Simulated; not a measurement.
NiBr₂:
```yaml
crystal:
  lattice:
    - [1.82501, 1.05367, 6.17880]
    - [-1.82501, 1.05367, 6.17880]
    - [0.00000, -2.10734, 6.17880]
  atoms:
    - { symbol: Ni, position: [0.00000, 0.00000, 0.00000] }
    - { symbol: Br, position: [0.25688, 0.25688, 0.25688] }
    - { symbol: Br, position: [0.74312, 0.74312, 0.74312] }
```
The run is spin-polarised; directions of the spins, atom by atom: ↑ 0 0.

Relaxed with r²SCAN+D4.

**Question.** Give the Bader charges and basin volumes of the independent atoms, r²SCAN+D4 in a plane-wave PAW code.

**Answer.** 

```csv
atom,Bader charge (e),Bader volume (Å³)
Ni1,+0.95,11.0
Br2,-0.48,30.1
```

Space group R-3m. The workflow started from an entry of the Crystallography Open Database (COD). Whether it is the stable phase at ambient conditions was not checked. The cell was relaxed with r²SCAN+D4 under the symmetry of its start; whether a distortion lowers the energy is not shown. The charges are for the ferromagnetic state, which is not the lowest found: of 4 collinear orders compared on coarse meshes, the antiferromagnetic one with q = (1 1 1)/2, its spins alternating from layer to layer, came out slightly lower. Other orbital occupations within this spin state were not tried. No Hubbard U is applied.

Potentials: the later of the program's two PAW sets.
